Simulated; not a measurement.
# Is this TmIr2 structure stable?

The cell was reached from a generator's guess, though it ends in a space group that the Crystallography Open Database lists for this formula.

Theory: DFT PBE, scalar-relativistic, plane waves, PAW, and for the lanthanide a 4f-in-core norm-conserving potential. The final run on the 6-atom cell used 690 eV, a Γ-centred 10×10×10 mesh, 0.10 eV smearing and no spin polarisation.

```yaml
crystal:
  lattice:
    - [0.00000, 3.76232, 3.76232]
    - [3.76232, 0.00000, 3.76232]
    - [3.76232, 3.76232, 0.00000]
  atoms:
    - { symbol: Tm, position: [0.75000, 0.75000, 0.75000] }
    - { symbol: Tm, position: [0.50000, 0.50000, 0.50000] }
    - { symbol: Ir, position: [0.12500, 0.12500, 0.12500] }
    - { symbol: Ir, position: [0.62500, 0.12500, 0.12500] }
    - { symbol: Ir, position: [0.12500, 0.62500, 0.12500] }
    - { symbol: Ir, position: [0.12500, 0.12500, 0.62500] }
```

Energies over the elements count from the elements' standard structures at the same level, with no fitted energy shifts.

Problem. These tests were run: energy against the elements; elastic tensor. What do they show?

Solution.

| test | result |
| --- | --- |
| energy against the elements | −0.84 eV/atom |
| elastic tensor | least eigenvalue 107 GPa |

It fails none of these tests. Other phases of the system weren't compared here, so this isn't yet thermodynamic stability. 

These runs have no spin–orbit coupling, which can matter for Ir. Trial moments died out on the coarse mesh, so the last step has no spin; another magnetic start might hold. The run for the elastic tensor used a 10×10×10 k mesh and Fermi–Dirac smearing of 0.15 eV.

The lanthanide is trivalent by construction, without f bands, f moments or other valences. The reference runs of the other elements, and any phases without the lanthanide, used 420 eV, which shifts energies against them by under 10 meV/atom. The lanthanide's reference is the lowest of its hcp, dhcp and fcc cells.

Wall times with 6 atoms in the input, where recorded: PBE single point (2 runs), 5.9 to 23 s each; PBE cell relaxation, 67 s; PBE elastic-constant run, 17 min. They ran on one thread of Intel Xeon at 2.7 GHz. Launch command: `dft run input.yaml --threads 1 --pin off --max-ram 2560MiB --backend cpu --events-out ev --progress --plain --runs-dir out`. Each time covers all that its run computed. The hosts were shared, and the program was a development build.
